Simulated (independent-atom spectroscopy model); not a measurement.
**X-ray reflectivity of Rh / SrTiO₃**

Calculated: specular X-ray reflectivity by Parratt recursion with Névot-Croce roughness and Henke factors; no beam divergence or background; θ is the grazing angle of incidence, not 2θ. Photon energy 8047.8 eV; layers from the top.

```tsv
layer	density (g/cm³)	thickness (nm)	roughness of its top (nm)
Rh	11.63	42.2	0.39
SrTiO₃	5.12	substrate	0.47
```

(θ (°), log₁₀ R): (0.070, -0.01), (0.090, -0.01), (0.110, -0.02), (0.130, -0.02), (0.150, -0.02), (0.170, -0.03), (0.190, -0.03), (0.210, -0.04), (0.230, -0.04), (0.250, -0.05), (0.270, -0.05), (0.290, -0.06), (0.310, -0.06), (0.330, -0.07), (0.350, -0.08), (0.370, -0.09), (0.390, -0.11), (0.410, -0.13), (0.430, -0.17), (0.450, -0.24), (0.470, -0.42), (0.490, -0.60), (0.510, -0.84), (0.530, -0.87), (0.550, -1.12), (0.570, -1.23), (0.590, -1.16), (0.610, -1.41), (0.630, -1.61), (0.650, -1.44), (0.670, -1.50), (0.690, -1.84), (0.710, -1.89), (0.730, -1.69), (0.750, -1.76), (0.770, -2.11), (0.790, -2.19), (0.810, -1.94), (0.830, -1.95), (0.850, -2.25), (0.870, -2.51), (0.890, -2.25), (0.910, -2.13), (0.930, -2.30), (0.950, -2.69), (0.970, -2.63), (0.990, -2.36), (1.010, -2.37), (1.030, -2.65), (1.050, -2.98), (1.070, -2.72), (1.090, -2.53), (1.110, -2.61), (1.130, -2.96), (1.150, -3.16), (1.170, -2.84), (1.190, -2.70), (1.210, -2.85), (1.230, -3.24), (1.250, -3.30)

The reflectivity stays below one half from 0.47° on. Away from its ends the grid shows 8 minima deeper than 0.02 in log₁₀ R, and log₁₀ R is -3.3 at 1.25°.
